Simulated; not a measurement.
NaF, in the lowest among the structures calculated here: Fm-3m (No. 225), cF8, rock salt type; a = b = c = 4.629 Å, α = β = γ = 90.00°; F 4a (0.000, 0.000, 0.000); Na 4b (0.500, 0.500, 0.500). The numbers are results of PBEsol (plane waves to 420 eV, PAW, scalar-relativistic), not measurements. Element references, the lowest calculated here: Na (P6₃/mmc, not the ambient form), F (R-3m, a generated molecular cell); gases are represented by their molecular solids.

Total energies (eV/atom, σ → 0; comparable only within this code, potentials and settings):

```
phase         E (eV/atom)
------------  -----------
NaF (Fm-3m)     -1139.461
Na (P6₃/mmc)    -1475.870
F (R-3m)         -797.657
```

Question: What is the formation energy of this Fm-3m form of NaF from the elements?

Answer: E_f = -1139.461 − [1 × (-1475.870) + 1 × (-797.657)] / 2 = -2.70 eV/atom (-5.4 eV per formula unit).

Static energies, no anion corrections, no zero-point energy. Values are rounded to 0.01 eV/atom. The compounds carry no spin polarisation.
